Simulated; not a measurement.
According to DFT-PBEsol with PAW potentials, ZrO2 in the orthorhombic phase (Pnma; Zr on 4c, O on 4c, O on 4c) relaxes to a = 7.646 Å, b = 3.425 Å, c = 5.394 Å. O on 4c has 3 nearest neighbours from 2.06 Å (trigonal pyramidal). Against the elements it lies at -3.45 eV/atom, with no fitted shifts.

It is gapped at this level: 4.14 eV (indirect). HSE06 on the same cell gives 5.86 eV. Gap from PBEsol with spin–orbit coupling: 4.14 eV. Electrons at the band edge weigh 1.1, 1.5, 3.5 mₑ (principal values).

An equation-of-state fit gives a bulk modulus of 163 GPa.

The first step of the workflow began from a Materials Project structure, measured or hypothetical; the Crystallography Open Database copy checked does not list it. It is not the phase usual at ambient conditions (space group No. 14). The cell was relaxed with PBEsol under the symmetry of its start; its stability against distortions is not shown here. No spin polarisation was allowed. The references are the lowest solids computed at this level, not always the standard phases (solids in place of the gases). Scalar-relativistic: spin–orbit coupling is off unless named, which matters more the heavier the elements.

Potentials: the later of the program's two PAW sets.
